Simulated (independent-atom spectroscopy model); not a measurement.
# X-ray reflectivity of TiN / Ti / MoS₂ / GaAs / SiC

Calculated: specular X-ray reflectivity by Parratt recursion with Névot-Croce roughness and Henke factors; no beam divergence or background; θ is the grazing angle of incidence, not 2θ. Photon energy 8047.8 eV; layers from the top.

| layer | density (g/cm³) | thickness (nm) | roughness of its top (nm) |
| --- | --- | --- | --- |
| TiN | 4.99 | 39.7 | 0.96 |
| Ti | 3.87 | 7.53 | 0.49 |
| MoS₂ | 4.89 | 3.37 | 0.37 |
| GaAs | 4.79 | 35.2 | 0.59 |
| SiC | 3.21 | substrate | 0.27 |

```
θ (°)  log₁₀ R
 0.06    -0.01
 0.07    -0.01
 0.08    -0.02
 0.09    -0.02
  0.1    -0.02
 0.11    -0.02
 0.12    -0.02
 0.13    -0.03
 0.14    -0.03
 0.15    -0.03
 0.16    -0.03
 0.17    -0.04
 0.18    -0.04
 0.19    -0.04
  0.2    -0.05
 0.21    -0.05
 0.22    -0.06
 0.23    -0.06
 0.24    -0.07
 0.25    -0.08
 0.26    -0.08
 0.27    -0.10
 0.28    -0.11
 0.29    -0.13
  0.3    -0.17
 0.31    -0.24
 0.32    -0.38
 0.33    -0.62
 0.34    -0.83
 0.35    -0.76
 0.36    -0.84
 0.37    -1.05
 0.38    -1.24
 0.39    -1.50
  0.4    -1.42
 0.41    -1.21
 0.42    -1.22
 0.43    -1.42
 0.44    -1.65
 0.45    -1.84
 0.46    -2.06
 0.47    -1.97
 0.48    -1.68
 0.49    -1.58
  0.5    -1.70
 0.51    -1.97
 0.52    -2.21
 0.53    -2.29
 0.54    -2.39
 0.55    -2.38
```

The reflectivity stays below one half from 0.32° on. Away from its ends the grid shows 3 minima deeper than 0.02 in log₁₀ R, and log₁₀ R is -2.4 at 0.55°.
